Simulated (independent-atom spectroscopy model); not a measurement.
**Ag₂BiSbTe₄: photoelectron survey**

Material: Ag₂BiSbTe₄, density 7.424 g/cm³ (from a DFT-relaxed cell). Simulated without chemical shifts from Dirac-Slater cross sections, dipole angular factors and TPP-2M paths; analyser transmission is flat. The TPP-2M gap parameter is set to 0, which shortens the paths if the solid is an insulator. Listed are full shells bound by more than 14 eV, with kinetic energy above 150 eV and area above 1 % of the strongest (a doublet is listed only if both partners pass the cuts on binding and kinetic energy, and then whole if its stronger partner passes 1 %); Auger lines and the 2s levels of N, O and F are left out, and shallow levels are bands in real solids.

Conditions: photon energy 1486.7 eV, 54.7° between source and analyser.

```
binding energy (eV)  assignment  relative intensity
               23.8    Bi 5d5/2                 3.5
               26.9    Bi 5d3/2                 2.5
               32.1    Sb 4d5/2                 3.7
               33.3    Sb 4d3/2                 2.6
               40.4    Te 4d5/2                17.0
               41.9    Te 4d3/2                11.8
               58.3    Ag 4p3/2                 5.4
               63.7    Ag 4p1/2                 2.8
               92.6    Bi 5p3/2                 2.7
               95.6       Sb 4p                 5.6
               97.0       Ag 4s                 2.5
              103.3       Te 4p                23.8
              119.0    Bi 5p1/2                 1.0
              153.2       Sb 4s                 1.6
              157.0    Bi 4f7/2                25.8
              159.3       Bi 5s                 1.1
              162.3    Bi 4f5/2                20.2
              169.4       Te 4s                 6.7
              368.3    Ag 3d5/2                34.5
              374.0    Ag 3d3/2                23.7
              440.1    Bi 4d5/2                21.1
              464.0    Bi 4d3/2                14.0
              528.2    Sb 3d5/2                23.5
              537.5    Sb 3d3/2                16.1
              573.0    Ag 3p3/2                23.0
              573.0    Te 3d5/2               100.0
              583.4    Te 3d3/2                68.6
              603.8    Ag 3p1/2                11.2
              678.8    Bi 4p3/2                 8.5
              719.0       Ag 3s                 7.5
              766.4    Sb 3p3/2                11.7
              805.2    Bi 4p1/2                 2.4
              812.7    Sb 3p1/2                 5.4
              820.8    Te 3p3/2                46.3
              870.8    Te 3p1/2                21.0
              939.0       Bi 4s                 2.0
              940.0       Sb 3s                 3.3
             1006.0       Te 3s                12.7
```
